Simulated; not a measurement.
The start is a generated cell, AlFe placed in the AFLOW prototype AB_hP6_154_a_b (B9, as in HgS). The cell and all atomic positions are relaxed at zero pressure with PBE (plane waves to 420 eV, PAW, scalar-relativistic). The first steps use a coarse 11×11×5 k-mesh.

Input geometry:
```
AlFe
1.0
    3.26602     0.00000     0.00000
   -1.63301     2.82845     0.00000
    0.00000     0.00000     7.48229
Al Fe
3 3
Direct
  0.71980   0.00000   0.66667
  0.00000   0.71980   0.33333
  0.28020   0.28020   0.00000
  0.48890   0.00000   0.16667
  0.00000   0.48890   0.83333
  0.51110   0.51110   0.50000
```
Spin-polarised start, with parallel moments on Fe.

```json
{
  "energy_released": "about 2.3 eV/atom",
  "Shortest distances (start → end)": "The closest pairs of elements (up to four, under 3.6 Å), start → end: Al–Fe 1.87 → 2.49 Å; Fe–Fe 2.98 → 2.87 Å; Al–Al 2.96 → 2.87 Å",
  "band_gap_at_the_end": "zero (metallic)",
  "moments_at_the_end": "net 0.35 μB/atom, ferromagnetic",
  "optimiser_moves": "21"
}
```

Final structure:

```cif
data_AlFe
_chemical_formula_sum 'Al1 Fe1'
_space_group_name_H-M_alt 'Pm-3m'
_space_group_IT_number 221
_space_group_name_Hall '-P 4 2 3'
_cell_length_a 2.87474
_cell_length_b 2.87474
_cell_length_c 2.87474
_cell_angle_alpha 90.000
_cell_angle_beta 90.000
_cell_angle_gamma 90.000
loop_
_atom_site_label
_atom_site_type_symbol
_atom_site_symmetry_multiplicity
_atom_site_Wyckoff_symbol
_atom_site_fract_x
_atom_site_fract_y
_atom_site_fract_z
_atom_site_occupancy
Al1 Al 1 a 0.00000 0.00000 0.00000 1
Fe1 Fe 1 b 0.50000 0.50000 0.50000 1
```

Final values are on a 16×16×16 k-mesh of the relaxed cell. The start holds a very short contact (Al–Fe 1.87 Å). Spin state reached: ferromagnetic (net 0.35 μB/atom), from parallel starting moments; other spin orders were not run from this start.

The run could not lose the symmetry of its start.
